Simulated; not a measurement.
The computed numbers are results of PBEsol, scalar-relativistic (no spin polarisation) in a plane-wave PAW code at 600 eV, 8×8×8 k-mesh, Gaussian smearing of 0.05 eV; PAW files: the program's generated set soft_2.

A compound XZn2 has these computed properties.

```json
{"Space group": "P6/mmm (No. 191)", "Conventional cell": "a = 4.317 Å, b = 4.317 Å, c = 4.582 Å, α = 90.00°, β = 90.00°, γ = 120.00°", "Volume": "24.66 Å³/atom", "Band gap": "zero (metallic)", "Density of states at the Fermi level": "1.5 states/(eV·atom)", "f electrons (orthogonalised atomic orbitals)": "X 0.48", "Formation energy from the elements (0 K, uncorrected)": "-0.24 eV/atom", "Bulk modulus (Birch–Murnaghan)": "55 GPa", "Pressure derivative B0′": "3.8"}
```

Sites: X on 1a, Zn on 2d.

Which element is X?
A. Th
B. Fr
C. Ac
D. Ra

C. X is Ac, so the compound is AcZn2.

The cell came from substitution into a structure type; no database entry of this phase was matched, which doesn't show that none exists.

For elements this heavy, spin–orbit coupling would shift levels and gaps; it isn't included here.

Wall time of the runs with 3 atoms in the input, where recorded: PBEsol fixed-volume relaxation (4 runs), 18 to 29 s each; PBEsol single point, 29 s. They ran on 4 threads (processor not recorded). The times give a sense of scale, and aren't a controlled comparison. The program was a development build.
